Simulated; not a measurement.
## Formation energy of ThCoSi (BaPtSb-type structure)

Computed with an electronic-structure code (plane waves, PAW, 420 eV cutoff): PBEsol, scalar-relativistic, collinear spin, Γ-centred 10×10×8 mesh, 0.05 eV Gaussian smearing. The datasets are the program's generated set soft_2.

The start was a prototype's sites filled with these elements, not a measured cell.

The structure is hexagonal, space group P-6m2 (No. 187). Conventional cell: a = 3.991 Å, b = 3.991 Å, c = 4.059 Å, α = 90.00°, β = 90.00°, γ = 120.00°. Th (site symmetry -6m2) has 6 Co at 3.07 Å and 6 Si at 3.07 Å as nearest neighbours. Co (site symmetry -6m2) has 3 Si at 2.30 Å as nearest neighbours. Around Si (site symmetry -6m2) lie 3 Co at 2.30 Å. (Shells end 15 % past the nearest neighbour.)

The elements were computed in their standard states with the same datasets, cutoff and functional (metals past bismuth relaxed, though not below 94.5 % of their measured volumes, the rest of the way estimated from pressure and bulk modulus). Total energies depend on the potentials used, so only differences within one code and one set of settings carry meaning.

Energy of the relaxed cell (3 atoms, smearing extrapolated to zero): -18772.625 eV. Elements, in eV/atom: Th -13056.138, Co -5092.993, Si -621.493.

Task: What is the formation energy?

Result: [-18772.625 − (1 × -13056.138 + 1 × -5092.993 + 1 × -621.493)] / 3 = -0.67 eV/atom, or -64 kJ per mole of atoms.

The value is for 0 K, without zero-point energy. A negative value shows stability against the elements alone, not against other compounds or structures.

The calculation's cell holds 33 valence electrons, an odd number. Without magnetic order each band takes two, so one stays part-filled and the crystal must be a metal. (Only strong correlation, outside this picture, could make a Mott insulator of it.)

For elements this heavy, spin–orbit coupling would shift levels and gaps; it isn't included here. The starting moments died out; a magnetic state reached from other starts isn't excluded.

Run times: 5 of the runs behind this (inputs of 3 atoms) took 18 to 31 s of wall time each (median 22 s), on 4 threads of Arm Neoverse V1. Launch command: `dft run input.yaml --threads 4 --pin off --max-ram 4096MiB --backend cpu --events-out ev --progress --plain --runs-dir out`. The hosts were shared with other jobs. The program was a development build.
